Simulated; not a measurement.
Given:

AlN:
```yaml
crystal:
  lattice:
    - [0.00000, 2.02262, 2.02262]
    - [2.02262, 0.00000, 2.02262]
    - [2.02262, 2.02262, 0.00000]
  atoms:
    - { symbol: N, position: [0.00000, 0.00000, 0.00000] }
    - { symbol: Al, position: [0.50000, 0.50000, 0.50000] }
```

This is the PBEsol-relaxed structure.

Q: All from plane-wave PAW PBEsol, unless another level is named. Predict the Debye temperature from the elastic constants.

A: 1210 K.

Q: Give the zero-point energy.

A: 90.5 meV/atom.

Q: Give the vibrational entropy at 300 K.

A: 10.5 J/(K·mol of atoms).

Space group Fm-3m (rock salt). This is a known high-pressure phase of the composition, computed here at zero pressure and temperature. The PBEsol relaxation kept the symmetry of its start; phonons on a q-mesh show no instability.

Potentials: the later of the program's two PAW sets.
